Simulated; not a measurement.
The relaxed structure here is a generated cell of WSe2: the first start was made by placing the elements on the sites of a structure type, and the end was not matched to a known phase here, so it may be hypothetical. Known forms of WSe2 include space group No. 194.

A relaxed structure of WSe2. Space group Pnnm (No. 58), AFLOW prototype AB2_oP6_58_a_g (as in Fe2C). Method: PBE (plane waves to 420 eV, PAW, scalar-relativistic).

Space group Pnnm (No. 58); a = 5.662 Å, b = 6.366 Å, c = 3.303 Å, α = 90.00°, β = 90.00°, γ = 90.00°

| atom | site | symmetry | x | y | z |
|---|---|---|---|---|---|
| W | 2a | ..2/m | 0.0000 | 0.0000 | 0.0000 |
| Se | 4g | ..m | 0.2014 | 0.6466 | 0.0000 |

```yaml
volume_per_atom: 19.84 Å³
band_gap: no gap (metallic)
Density of states at the Fermi level: about 0.46 states/eV/atom (0.05 eV Fermi–Dirac broadening, 8×8×14 k-mesh)
shortest_distances: Se–W 2.52 Å; Se–Se 2.95 Å; W–W 3.30 Å
k-mesh: 8×8×14
```

Band energies at high-symmetry points (eV from the Fermi level; labels of this space group; no spin-orbit coupling), from −5 eV up to 4.1 eV:

| point | energies |
|---|---|
| Γ | -4.71 -3.93 -3.56 -2.99 -2.93 -2.06 -1.46 -1.23 -0.45 -0.08 0.00 0.07 0.15 0.28 0.67 3.10 |
| X | -4.40 -4.40 -4.24 -4.24 -3.07 -3.07 -1.57 -1.57 -1.34 -1.34 -1.11 -1.11 1.40 1.40 1.51 1.51 3.35 3.35 3.94 3.94 |
| S | -4.31 -4.31 -3.19 -3.19 -3.18 -3.18 -2.70 -2.70 -1.81 -1.81 -0.30 -0.30 0.20 0.20 1.70 1.70 3.81 3.81 4.02 4.02 |
| Y | -4.27 -4.27 -2.89 -2.89 -1.69 -1.69 -1.43 -1.43 -0.90 -0.90 1.28 1.28 1.37 1.37 3.13 3.13 3.74 3.74 |
| Z | -4.69 -4.69 -4.16 -4.16 -4.04 -4.04 -2.14 -2.14 -0.12 -0.12 1.57 1.57 2.19 2.19 2.31 2.31 3.99 3.99 |
| U | -4.30 -4.30 -3.45 -3.45 -1.04 -1.04 -0.23 -0.23 -0.11 -0.11 2.22 2.22 3.19 3.19 |
| R | -4.35 -4.35 -4.32 -4.32 -2.55 -2.55 -1.88 -1.88 -0.39 -0.39 0.68 0.68 2.17 2.17 3.36 3.36 4.02 4.02 |
| T | -4.30 -4.30 -3.80 -3.80 -2.67 -2.67 -2.59 -2.59 -1.37 -1.37 1.11 1.11 2.32 2.32 3.36 3.36 |

No spin polarisation in the result.

The run could not lose the symmetry of its start: the end is stationary, and may be a saddle point rather than a minimum.
